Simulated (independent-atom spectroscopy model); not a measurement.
# Angle-resolved photoemission from 4.7 nm MgO on Al₂O₃

Model calculation of the angle-resolved photoelectron peak ratio of a uniform film on a substrate, with effective attenuation lengths from TPP-2M inelastic mean free paths (nominal band gaps) corrected for elastic scattering by the single-scattering albedo, Dirac-Hartree-Slater cross sections, magic-angle geometry in the dipole approximation. Angles are from the surface normal. Film MgO (3.43 g/cm³) on Al₂O₃ (3.95 g/cm³), photon energy 9251.7 eV, peaks Mg 1s (film) and Al 1s (substrate).

Attenuation lengths: 13.0 nm for the film peak in the film, 12.6 nm for the substrate peak in the film and 12.7 nm in the substrate.

The ratio is R = R∞·[1 − exp(−d/(L_f cos θ))]/exp(−d/(L_s cos θ)), with L_f and L_s the first two lengths and R∞ = 0.8129 the ratio of the bulk signals, which holds the third.

```
emission angle (°)  film/substrate ratio
                 0                 0.359
                10                 0.365
                20                 0.387
                30                 0.427
                40                 0.498
                45                 0.552
                50                 0.626
                55                 0.729
```
